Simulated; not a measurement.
CaB₆ in space group Pm-3m (No. 221; Ca on 1b, B on 6e) at seven volumes, plane-wave PAW HSE06, atoms relaxed at each in a fixed cubic cell. One row is withheld.

| V (Å³/atom) | P (GPa) |
|---|---|
| 9.194 | 17.36 |
| 9.497 | ? |
| 9.800 | 5.03 |
| 10.103 | 0.02 |
| 10.406 | -4.35 |
| 10.709 | -8.16 |
| 11.012 | -11.48 |

**Question.** Fit the shown pressures and predict the withheld one.

**Answer.** P = (3/2)B₀(x^(7/2) − x^(5/2))[1 + (3/4)(B′ − 4)(x − 1)] with x = (V₀/V)^(2/3). Least squares on the six rows gives V₀ = 10.104 Å³/atom, B₀ = 156 GPa, B′ = 3.55. At V = 9.497, x = 1.0422 and P = 10.79 GPa. The run itself gave 10.77 GPa.

The HSE06 relaxation kept the symmetry of its start.

Potentials: the later of the program's two PAW sets.
